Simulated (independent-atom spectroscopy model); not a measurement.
Model calculation of the angle-resolved photoelectron peak ratio of a uniform film on a substrate, with effective attenuation lengths from TPP-2M inelastic mean free paths (nominal band gaps) corrected for elastic scattering by the single-scattering albedo, Dirac-Hartree-Slater cross sections, magic-angle geometry in the dipole approximation. Angles are from the surface normal. Film ZnO (5.4 g/cm³) on InP (4.81 g/cm³), photon energy 9251.7 eV, peaks Zn 2s (film) and In 2p3/2 (substrate).

Attenuation lengths: 10.3 nm for the film peak in the film, 7.40 nm for the substrate peak in the film and 8.48 nm in the substrate.

Question: The model is R = R∞·[1 − exp(−d/(L_f cos θ))]/exp(−d/(L_s cos θ)), with L_f and L_s the lengths of the film and substrate peaks in the film, and R∞ = 0.4398 the ratio of the two bulk signals. How thick is the film?

```
emission angle (°)  film/substrate ratio
                 0                 0.139
                10                 0.142
                20                 0.150
                30                 0.166
                40                 0.195
                45                 0.216
                50                 0.246
                55                 0.288
```

Answer: d = 2.6 nm. At normal emission 1 − exp(−d/L_f) = 0.222 and exp(−d/L_s) = 0.704, which gives R ≈ 0.139.
